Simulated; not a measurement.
The relaxed structure here is a generated cell of Ga: the first start was made by placing the elements on the sites of a structure type, and the end was not matched to a known phase here, so it may be hypothetical. Known forms of Ga include space group No. 64.

A relaxed structure of Ga. Space group Ia-3 (No. 206), AFLOW prototype A_cI16_206_c (as in Si). The numbers are results of r2SCAN (plane waves to 500 eV, PAW, scalar-relativistic), not measurements.

Space group Ia-3 (No. 206); a = b = c = 7.0069 Å, α = β = γ = 90.00°

```tsv
atom	site	symmetry	x	y	z
Ga	16c	.3.	0.1292	0.1292	0.1292
```
(The calculation used a cell of 8 atoms; values per cell refer to that cell.)

- Volume per atom: 21.50 Å³
- Band gap: zero (metallic)
- Density of states at the Fermi level: about 0.60 states/eV/atom (0.05 eV Fermi–Dirac broadening, 10×10×10 k-mesh)
- Shortest distances: Ga–Ga 2.48 Å
- k-mesh: 10×10×10

Band energies at high-symmetry points (eV from the Fermi level; labels of this space group; no spin-orbit coupling), from −5 eV up to 3.9 eV:

| point | energies |
|---|---|
| Γ | -4.34 -4.34 -4.34 -2.58 -2.58 -2.11 -2.11 -2.11 0.82 0.82 1.86 |
| H | -0.91 -0.85 -0.85 -0.85 -0.66 -0.66 -0.66 -0.08 |
| N | -2.81 -2.81 -1.98 -1.98 -0.15 -0.15 0.80 0.80 1.56 1.56 2.53 2.53 |
| P | -3.34 -3.34 -3.34 -3.34 -0.58 -0.58 -0.58 -0.58 -0.54 -0.54 -0.54 -0.54 |

No spin polarisation in the result.

The run could not lose the symmetry of its start, so the end can be a saddle point.
